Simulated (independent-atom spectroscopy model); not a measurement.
## X-ray reflectivity of GaP / TiSi₂ / TiN / GaN

Model calculation of the specular X-ray reflectivity by Parratt recursion with Névot-Croce roughness and Henke factors; no beam divergence or background; θ is the grazing angle of incidence, not 2θ. Photon energy 10000 eV; layers from the top.

```
layer  density (g/cm³)  thickness (nm)  roughness of its top (nm)
  GaP             3.53            8.05                       0.12
TiSi₂             3.88            5.68                       0.24
  TiN             4.47            6.72                       0.66
  GaN             6.15       substrate                       0.16
```

(θ (°), log₁₀ R): (0.090, -0.01), (0.130, -0.01), (0.170, -0.02), (0.210, -0.05), (0.250, -0.39), (0.290, -1.33), (0.330, -2.50), (0.370, -2.04), (0.410, -2.03), (0.450, -2.46), (0.490, -2.75), (0.530, -2.50), (0.570, -2.54), (0.610, -2.96), (0.650, -3.86), (0.690, -3.55), (0.730, -3.36), (0.770, -3.57), (0.810, -3.72), (0.850, -3.47), (0.890, -3.41), (0.930, -3.64), (0.970, -4.07), (1.010, -4.03), (1.050, -3.87), (1.090, -4.05), (1.130, -4.68), (1.170, -4.64), (1.210, -4.19), (1.250, -4.16), (1.290, -4.39), (1.330, -4.48), (1.370, -4.30), (1.410, -4.30), (1.450, -4.60), (1.490, -5.13), (1.530, -4.91), (1.570, -4.71), (1.610, -4.88), (1.650, -5.24), (1.690, -4.94), (1.730, -4.68), (1.770, -4.72), (1.810, -5.01), (1.850, -5.20), (1.890, -5.03), (1.930, -5.04), (1.970, -5.39), (2.010, -5.80), (2.050, -5.34)

The reflectivity stays below one half from 0.25° on. Away from its ends the grid shows 11 minima deeper than 0.02 in log₁₀ R, and log₁₀ R is -5.3 at 2.05°.
